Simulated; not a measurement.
Consider the following.

In3Ru:
```
In3Ru
1.0
    6.98272     0.00000     0.00000
    0.00000     6.98272     0.00000
    0.00000     0.00000     7.23551
In Ru
12 4
Cartesian
  1.09118   1.09118   1.90043
  5.89154   5.89154   5.33508
  2.40018   4.58254   5.51819
  4.58254   2.40018   1.71733
  5.89154   5.89154   1.90043
  1.09118   1.09118   5.33508
  4.58254   2.40018   5.51819
  2.40018   4.58254   1.71733
  3.49136   0.00000   0.00000
  3.49136   0.00000   3.61776
  0.00000   3.49136   3.61776
  0.00000   3.49136   0.00000
  4.56604   4.56604   0.00000
  2.41668   2.41668   0.00000
  5.90804   1.07468   3.61776
  1.07468   5.90804   3.61776
```

This is the PBEsol-relaxed structure.

### Question
All from PBEsol (plane waves, PAW), unless another level is named. Give the electron effective mass.

### Answer
0.50, 0.75, 0.75 mₑ (principal values).

### Question
And the formation energy from the elements (no fitted shifts)?

### Answer
-0.15 eV/atom.

### Question
Give the band gap.

### Answer
0.18 eV (indirect).

### Question
Predict the hole effective mass.

### Answer
0.20, 0.23, 1.1 mₑ (principal values).

### Question
And the valence-band maximum?

### Answer
on the A–Z line, 11 % of the way from A.

Space group P4_2/mnm. The first step of the workflow began from a Materials Project structure, measured or hypothetical; the Crystallography Open Database copy checked does not list it. Whether it is the stable phase at ambient conditions was not checked. The cell was relaxed with PBEsol under the symmetry of its start; its stability against distortions is not shown here. No spin polarisation was allowed. The references are the lowest solids computed at this level, not always the standard phases. Spin–orbit coupling is left out wherever it is not named.

Potentials: the later of the program's two PAW sets.
